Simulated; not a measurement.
AlBPd3:
```yaml
crystal:
  lattice:
    - [4.14839, 0.00000, 0.00000]
    - [0.00000, 4.14839, 0.00000]
    - [0.00000, 0.00000, 4.14839]
  atoms:
    - { symbol: Al, position: [0.00000, 0.00000, 0.00000] }
    - { symbol: Pd, position: [0.00000, 0.50000, 0.50000] }
    - { symbol: Pd, position: [0.50000, 0.00000, 0.50000] }
    - { symbol: Pd, position: [0.50000, 0.50000, 0.00000] }
    - { symbol: B, position: [0.50000, 0.50000, 0.50000] }
```

Relaxed with PBE. Special points in fractions of this cell's reciprocal vectors: Γ (0.000, 0.000, 0.000); X (0.000, 0.500, 0.000); M (0.500, 0.500, 0.000); R (0.500, 0.500, 0.500).

Task: List the band energies nearest the Fermi level at these points for plane-wave PAW PBE.

Result: In eV from the Fermi level; about four levels below and three above (degenerate sets whole), none deeper than 8.9 eV; points with the same levels are listed once.

```json
[
 {"k": "Γ", "below": "-1.41 -1.41 -1.41 -1.34", "above": "2.85 2.85 2.85"},
 {"k": "X", "below": "-2.72 -2.72 -2.15 -1.41", "above": "1.14 1.14 2.19"},
 {"k": "M", "below": "-2.24 -1.58 -0.50 -0.50", "above": "2.83 5.15 5.19"},
 {"k": "R", "below": "-1.84 -1.84 -1.84 -1.51 -1.51 -1.51", "above": "0.99 1.82 1.82 1.82"}
]
```

Space group Pm-3m (cubic perovskite). The start of the workflow was typed in or built on a structure type; neither database checked (COD, Materials Project) lists it. Its standing as an ambient phase is unchecked. The cell was relaxed with PBE under the symmetry of its start; whether a distortion lowers the energy is not shown. The run is not spin-polarised. Spin–orbit coupling is left out wherever it is not named.

Potentials: the earlier of the program's two PAW sets.
